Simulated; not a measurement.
# BaCaS2 (ordering on rocksalt): G0W0 against its settings

BaCaS2, ordered on the rocksalt lattice (R-3m) with 4 atoms a cell, relaxed with r2SCAN; one-shot G0W0 without spin-orbit coupling. Spin-unpolarised throughout. Whether this structure exists isn't addressed.

```cif
data_structure
_symmetry_space_group_name_H-M 'R-3m:H'
_symmetry_Int_Tables_number 166
_cell_length_a 4.2747
_cell_length_b 4.2747
_cell_length_c 21.1255
_cell_angle_alpha 90.000
_cell_angle_beta 90.000
_cell_angle_gamma 120.000
_cell_volume 334.31
loop_
_atom_site_label
_atom_site_type_symbol
_atom_site_symmetry_multiplicity
_atom_site_Wyckoff_symbol
_atom_site_fract_x
_atom_site_fract_y
_atom_site_fract_z
_atom_site_occupancy
Ca1 Ca 3 a 0.00000 0.00000 0.00000 1
Ba1 Ba 3 b 0.33333 0.66667 0.16667 1
S1 S 6 c 0.00000 0.00000 0.25909 1
```

Gaps are read over the mesh points alone. G0W0 here is at a finite number of bands, screening cutoff and k mesh, not at the basis limit.

| start | potentials | frequency model | mesh | empty bands | screening cutoff (eV) | Kohn-Sham gap (eV) | G0W0 gap (eV) | rough cost |
| --- | --- | --- | --- | --- | --- | --- | --- | --- |
| PBE | PAW | contour deformation | 4×4×4 | 181 | 80 | 2.12 | 3.34 | 6 core-minutes |
| PBE | PAW | contour deformation | 4×4×4 | 419 | 140 | 2.12 | 3.48 | 20 core-minutes |
| HSE06 | PAW | contour deformation | 4×4×4 | 419 | 140 | 3.06 | 3.92 | 50 core-minutes |
| LDA | PAW | contour deformation | 4×4×4 | 419 | 140 | 1.92 | 3.42 | 21 core-minutes |

The quasiparticle gap on this mesh is 3.48 eV (Γ to F), against 2.12 eV from PBE: +1.36 eV. Renormalisation factors Z lie between 0.75 and 0.81.

Raising bands and cutoff together moves the gap by +0.14 eV (80 to 140 eV); the last step is still large, so the basis limit isn't reached. Starting from HSE06 (3.06 eV against PBE's 2.12 eV) gives 3.92 eV, +0.44 eV from G0W0@PBE at the same screening cutoff. Starting from LDA (1.92 eV against PBE's 2.12 eV) gives 3.42 eV, -0.06 eV from G0W0@PBE at the same screening cutoff.

Hardware used for the timed runs behind this: 2 threads of Intel Xeon at 2.5 GHz (Skylake/Cascade Lake). The hosts were shared with other jobs. The program was a development build.
